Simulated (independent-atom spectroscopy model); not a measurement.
# X-ray reflectivity of HfN / Bi₂Se₃ / C / Nb₂O₅ / Si

Simulated: specular X-ray reflectivity by Parratt recursion with Névot-Croce roughness and Henke factors; no beam divergence or background; θ is the grazing angle of incidence, not 2θ. Photon energy 6930.3 eV; layers from the top.

| layer | density (g/cm³) | thickness (nm) | roughness of its top (nm) |
| --- | --- | --- | --- |
| HfN | 12.04 | 1.96 | 0.2 |
| Bi₂Se₃ | 6.56 | 6.96 | 0.12 |
| C | 2.12 | 19.3 | 0.36 |
| Nb₂O₅ | 4.16 | 13.3 | 0.5 |
| Si | 2.33 | substrate | 0.67 |

```tsv
θ (°)	log₁₀ R
0.08	-0.02
0.11	-0.02
0.14	-0.03
0.17	-0.04
0.2	-0.05
0.23	-0.06
0.26	-0.08
0.29	-0.41
0.32	-0.11
0.35	-0.19
0.38	-0.46
0.41	-0.41
0.44	-0.42
0.47	-0.60
0.5	-0.78
0.53	-0.95
0.56	-1.25
0.59	-1.36
0.62	-1.32
0.65	-1.54
0.68	-2.04
0.71	-1.83
0.74	-1.59
0.77	-1.62
0.8	-1.70
0.83	-1.69
0.86	-1.71
0.89	-1.77
0.92	-1.75
0.95	-1.70
0.98	-1.76
1.01	-1.97
1.04	-2.16
1.07	-2.14
1.1	-2.12
1.13	-2.24
1.16	-2.42
1.19	-2.51
1.22	-2.57
1.25	-2.62
```

The reflectivity stays below one half from 0.38° on. Away from its ends the grid shows 6 minima deeper than 0.02 in log₁₀ R, and log₁₀ R is -2.6 at 1.25°.
